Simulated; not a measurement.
Input:

Input:
```yaml
crystal:
  lattice:
    - [3.3206958631, 0.0, 0.0]
    - [-1.6603479316, 2.8758069757, 0.0]
    - [0.0, 0.0, 15.2689546585]
  atoms:
    - { symbol: W, position: [0.3333333333, 0.6666666667, 0.25] }
    - { symbol: W, position: [0.6666666667, 0.3333333333, 0.75] }
    - { symbol: Se, position: [0.3333333333, 0.6666666667, 0.6400895195] }
    - { symbol: Se, position: [0.6666666667, 0.3333333333, 0.1400895195] }
    - { symbol: Se, position: [0.6666666667, 0.3333333333, 0.3599104805] }
    - { symbol: Se, position: [0.3333333333, 0.6666666667, 0.8599104805] }
kpoints:
  mp_grid: { grid: [10, 10, 2] }
basis: { xc_grid: 2 }
hamiltonian:
  xc: pbe
  pseudopotentials: { kind: paw }
scf:
  occupations: { method: gaussian, width: 0.01 }
relax:
  f_tol: 0.01
  max_steps: 60
  cell: { stress_tol: 0.008 }
output: { eigenvalues: true }
```

Output (shortened):

```
Pseudopotential: W, paw, valence charge 14
Pseudopotential: Se, paw, valence charge 16
Functional definition: PBE
Crystal: 6 atoms, lattice volume = 145.814 Å³
Basis set: ecut = 420 eV, 2871 PW (Γ), exchange–correlation on 48×48×216 points (8 copies of the dense FFT grid, shifted against one another)
Bands: 56, of which v1, the nominal top of the filled ones, is band 46 counted from 1 (45 counted from 0)
Symmetry: 24 space group operations
Space group: P63/mmc (ITA 194), of the structure as read, at distance tolerance 5.3e-5 Å
k-points: 28 of 200
SCF iter   1: F=—  HF=-42649.320985 eV  |F-HF|=—  |Δ(HF+E_count)|=         —  Δρ=4.45e-3  dr2=2.92e-2  ethr=1.77e-3  ⟨swp⟩=6.9  Hψ=5766  notcnv=0
preconditioner: auto → Resta (q_TF=auto, 2.527 Å⁻¹)
SCF iter   2: F=—  HF=-42649.326598 eV  |F-HF|=—  |Δ(HF+E_count)|=   5.61e-3  Δρ=2.52e-3  dr2=5.30e-3  ethr=3.17e-5  ⟨swp⟩=2.1  Hψ=2462  notcnv=0  defer=88
SCF iter   3: F=—  HF=-42649.329860 eV  |F-HF|=—  |Δ(HF+E_count)|=   3.26e-3  Δρ=9.96e-4  dr2=2.31e-3  ethr=5.76e-6  ⟨swp⟩=2.0  Hψ=2090  notcnv=0  defer=88
SCF iter   4: F=—  HF=-42649.330198 eV  |F-HF|=—  |Δ(HF+E_count)|=   3.38e-4  Δρ=1.92e-4  dr2=1.22e-4  ethr=2.51e-6  ⟨swp⟩=2.0  Hψ=2064  notcnv=0  defer=88
SCF iter   5: F=—  HF=-42649.330215 eV  |F-HF|=—  |Δ(HF+E_count)|=   1.68e-5  Δρ=8.63e-5  dr2=2.84e-5  ethr=1.32e-7  ⟨swp⟩=2.0  Hψ=2711  notcnv=0  defer=88
SCF iter   6: F=—  HF=-42649.330172 eV  |F-HF|=—  |Δ(HF+E_count)|=   4.34e-5  Δρ=4.20e-5  dr2=3.86e-6  ethr=3.09e-8  ⟨swp⟩=2.0  Hψ=2700  notcnv=0  defer=88
SCF iter   7: F=—  HF=-42649.330178 eV  |F-HF|=—  |Δ(HF+E_count)|=   6.57e-6  Δρ=8.89e-6  dr2=1.37e-7  ethr=4.20e-9  ⟨swp⟩=2.2  Hψ=1988  notcnv=0  defer=88
SCF iter   8: F=-42649.330179 eV  HF=-42649.330179 eV  |F-HF|=6.45e-8  |Δ(HF+E_count)|=   3.44e-7  Δρ=2.89e-6  dr2=1.36e-8  ethr=1.09e-10  ⟨swp⟩=10.4  Hψ=6875  notcnv=0
SCF 1 converged in 8 iterations: F = -42649.330179 eV  dr2 = 1.36e-8
relax step   1: F+E_penalty+E_count = -42649.33017880 eV  Δ(F+E_penalty+E_count) = +0.000e0 eV  max|allowed force component| = 4.171e-4 eV/Å  Δτ_max = 0.0000 Å  P = +0.004 GPa  Ω = 145.814 Å³  (8 SCF iters, dr2 threshold 1.00e-7 eV, accepted)
Crystal: 6 atoms, lattice volume = 145.814 Å³
iter 1 solved again at ethr=4.54e-8 eV; its pass at ethr=3.10e-3 eV (dr2=4.17e-5 eV) is discarded
SCF iter   1: F=—  HF=-42649.330221 eV  |F-HF|=—  |Δ(HF+E_count)|=         —  Δρ=2.91e-6  dr2=1.42e-8  ethr=4.54e-8  ⟨swp⟩=4.2  Hψ=10556  notcnv=0
preconditioner: auto → Resta (q_TF=auto, 2.527 Å⁻¹)
SCF iter   2: F=—  HF=-42649.330179 eV  |F-HF|=—  |Δ(HF+E_count)|=   4.21e-5  Δρ=1.97e-6  dr2=6.65e-9  ethr=1.54e-11  ⟨swp⟩=3.7  Hψ=3969  notcnv=0
SCF iter   3: F=—  HF=-42649.330179 eV  |F-HF|=—  |Δ(HF+E_count)|=   3.54e-8  Δρ=6.34e-7  dr2=8.36e-10  ethr=7.23e-12  ⟨swp⟩=2.6  Hψ=2221  notcnv=0
SCF iter   4: F=—  HF=-42649.330179 eV  |F-HF|=—  |Δ(HF+E_count)|=   3.20e-9  Δρ=2.74e-7  dr2=1.33e-10  ethr=1.00e-12  ⟨swp⟩=2.5  Hψ=2886  notcnv=0
SCF iter   5: F=—  HF=-42649.330179 eV  |F-HF|=—  |Δ(HF+E_count)|=  1.46e-10  Δρ=1.71e-7  dr2=5.59e-11  ethr=1.00e-12  ⟨swp⟩=1.9  Hψ=1745  notcnv=0
SCF iter   6: F=—  HF=-42649.330179 eV  |F-HF|=—  |Δ(HF+E_count)|=    0.00e0  Δρ=1.04e-7  dr2=3.43e-11  ethr=1.00e-12  ⟨swp⟩=1.0  Hψ=1569  notcnv=0
SCF iter   7: F=—  HF=-42649.330179 eV  |F-HF|=—  |Δ(HF+E_count)|=  7.28e-12  Δρ=3.80e-8  dr2=2.89e-12  ethr=1.00e-12  ⟨swp⟩=1.0  Hψ=1568  notcnv=0
SCF iter   8: F=-42649.330179 eV  HF=-42649.330179 eV  |F-HF|=2.18e-11  |Δ(HF+E_count)|=  7.28e-12  Δρ=1.04e-8  dr2=2.76e-13  ethr=1.00e-12  ⟨swp⟩=5.2  Hψ=5993  notcnv=0
SCF 2 converged in 8 iterations: F = -42649.330179 eV  dr2 = 2.76e-13
relax step   2: F+E_penalty+E_count = -42649.33017881 eV  Δ(F+E_penalty+E_count) = -1.006e-8 eV  max|allowed force component| = 4.289e-4 eV/Å  Δτ_max = 0.0000 Å  P = +0.004 GPa  Ω = 145.814 Å³  stress off target by 5.39e-3 GPa  SCF on the basis re-selected at …
basis re-selected at this cell: Δ(F+E_penalty+E_count) = -1.006e-8 eV, ΔP =  0.000 GPa vs the last step
the relaxation is at rest under the 24 symmetry operations that the run kept from its start: a minimum is not shown …
SCF converged after 8 iterations
Free energy (F): -42649.330179 eV
Harris-Foulkes:  -42649.330179 eV  (|F-HF|=2.18e-11)
Internal energy: -42649.330179 eV  (E = F + TS)
E sigma→0 (E₀):  -42649.330179 eV
Fermi energy:    10.444306 eV
--- Per-component energies (eV) ---
  E_band       = -1951.018727
  E_kinetic    = 1375.187667
  E_local      = -15274.257795  (includes V_loc(G=0)·N_el)
  E_nonlocal   = -2379.728250
  E_hartree    = 7287.527674
  E_xc         = -951.251835
  E_vxc        = -871.085478  (∫ρ·V_xc dr)
  E_paw        = -24771.202903  (= ΣΔE_a)
  E_vpaw       = 623.812345  (= ΣTr[D̂ρ^β])
  E_aug_tail   = -0.002492  (compensation charges beyond the density's cutoff)
  E_ewald      = -7935.602245
  E_smearing   =  0.000000  (= −TS)
  E_closure    = 0.000000  (closes the sum)
  Σ components = -42649.330179   (vs F -42649.330179, Δ=0.00e0)
  [band-id]    e_kinetic+e_local+e_nonlocal+2·e_hartree+e_vxc+e_vpaw+e_augmentation_tail = -1951.018654   (vs E_band -1951.018727, Δ=7.24e-5)
--- Forces (eV/Å), atoms counted from 1 ---
  atom   1  W      0.00000000     0.00000000     0.00000000
  atom   2  W      0.00000000     0.00000000     0.00000000
  atom   3  Se     0.00000000     0.00000000    -0.00042886
  atom   4  Se     0.00000000     0.00000000    -0.00042886
  atom   5  Se     0.00000000     0.00000000     0.00042886
  atom   6  Se     0.00000000     0.00000000     0.00042886
  max |Σ_I F_I| component: 9.25e-18 eV/Å
--- Stress (GPa, compression-positive) ---
        0.005389       0.000000       0.000000
        0.000000       0.005389       0.000000
        0.000000       0.000000       0.001574
  P = ⅓ Tr σ = 0.0041 GPa (0.041 kbar)
--- Band table (eV; the first three rows and the last of 28) ---
  k-point 0: bands = ["-64.2943", "-64.2943", "-37.8169", "-37.8169", "-37.8169", "-37.8169", "-37.8164", "-37.8164", "-37.8164", "-37.8164", "-37.7846", "-37.7846", "-37.7846", "-37.7846", "-37.7835", "-37.7835", "-37.7835", "-37.7835", "-37.7714", …
  k-point 1: bands = ["-64.2943", "-64.2943", "-37.8169", "-37.8169", "-37.8169", "-37.8169", "-37.8164", "-37.8164", "-37.8164", "-37.8164", "-37.7846", "-37.7846", "-37.7846", "-37.7846", "-37.7835", "-37.7835", "-37.7835", "-37.7835", "-37.7714", …
  k-point 2: bands = ["-64.2935", "-64.2935", "-37.8168", "-37.8168", "-37.8165", "-37.8165", "-37.8165", "-37.8165", "-37.8160", "-37.8160", "-37.7847", "-37.7846", "-37.7846", "-37.7846", "-37.7837", "-37.7837", "-37.7835", "-37.7835", "-37.7712", …
  k-point 27: bands = ["-64.2845", "-64.2845", "-37.8155", "-37.8155", "-37.8146", "-37.8146", "-37.8138", "-37.8138", "-37.8138", "-37.8138", "-37.7862", "-37.7862", "-37.7855", "-37.7855", "-37.7845", "-37.7845", "-37.7845", "-37.7845", "-37.7695", …
--- Relaxed structure (1 steps of the walk, 1 accepted, 1 SCFs on fresh bases) ---
  F+E_penalty+E_count = -42649.33017881 eV   max|allowed force component| = 4.289e-4 eV/Å   (the final SCF, on the basis selected at the relaxed cell)
  cell:  # Å, volume = 145.8136 Å³
    - [3.3206958631077987, 2.8867581691689674e-11, 0.0]
    - [-1.6603479315788994, 2.8758069756788127, 0.0]
    - [0.0, 0.0, 15.2689546585]
  atoms:
    - { symbol: W, position: [0.3333333333333333, 0.6666666666666667, 0.24999999999999997] }
    - { symbol: W, position: [0.6666666666666666, 0.33333333333333337, 0.75] }
    - { symbol: Se, position: [0.3333333333333333, 0.6666666666666667, 0.6400895195] }
    - { symbol: Se, position: [0.6666666666666666, 0.33333333333333337, 0.14008951949999998] }
    - { symbol: Se, position: [0.6666666666666666, 0.33333333333333337, 0.3599104805] }
    - { symbol: Se, position: [0.3333333333333333, 0.6666666666666667, 0.8599104804999999] }
```

Cost: about 16 core-seconds (a rough figure) on shared cores.

Space group P6_3/mmc. Symmetry was held in the PBE relaxation. No spin polarisation was allowed. A crystal of weakly bound layers computed without a dispersion correction: the cell and the soft elastic constants depend strongly on that. Spin–orbit coupling is left out wherever it is not named.

Potentials: the later of the program's two PAW sets.

The program is a plane-wave DFT code.
